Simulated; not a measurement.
MgPa (CuAu-type structure)

The computed numbers are results of PBE, scalar-relativistic (collinear spin) in a plane-wave PAW code at 420 eV, Γ-centred 12×12×8 mesh, 0.05 eV Gaussian smearing; PAW files: the program's generated set soft_2.

```xyz
2
Lattice="3.0580 0.0000 0.0000 0.0000 3.0580 0.0000 0.0000 0.0000 5.1280" Properties=species:S:1:pos:R:3 pbc="T T T"
Pa    0.0000    0.0000    0.0000
Mg    1.5290    1.5290    2.5640
```

This is a trial structure made by placing the elements on a prototype's sites, so it needn't be the stable form.

Magnetic state: non-magnetic, site spin moments none.

The geometry was relaxed with PBE and stays fixed; the gap of the first row includes a band path, the others are on their meshes. A negative pressure means that the level wants a smaller cell.

| level | k-mesh | gap (eV) | P (GPa) | f electrons (Löwdin) |
| --- | --- | --- | --- | --- |
| PBE | 12×12×8 | metal | -0.1 | 1.67 |

Problem. What do the gap and the pressure become under LDA (12×12×8)?

Solution. Gap zero (metallic), pressure -4.8 GPa.

Problem. Give the gap and the pressure for PBEsol (12×12×8).

Solution. Gap zero (metallic), pressure -2.9 GPa.

**Why the levels differ.**

To first order a pressure P at this geometry moves the equilibrium volume by ΔV/V ≈ P/B0, with B0 = 63 GPa from PBE's equation of state: PBEsol −2.85/62.9 = −4.5 %, about 22.9 Å³/atom; LDA −4.79/62.9 = −7.6 %, about 22.1 Å³/atom (from 23.98). These are estimates, not relaxations, and those over 6 % overshoot where the cell shrinks, since it stiffens.

The pressures rise from LDA over PBEsol to PBE. The gradient terms favour an uneven density and so weaken the binding; PBEsol's are smaller than PBE's, and LDA has none.

No row holds spin–orbit coupling, which matters for elements this heavy.

The run wasn't fully tested for a lower electronic state.

Pressures are a third of the stress tensor's trace.

Timing: 10 of the runs behind this (inputs of 2 atoms) took 32 s to 1.8 min of wall time each (median 65 s), on 2 threads (processor not recorded). For example: PBEsol single point, 32 s; LDA single point, 33 s; PBE fixed-volume relaxation (7 runs), 58 s to 1.8 min each. The times give a sense of scale, and aren't a controlled comparison. The program was a development build.
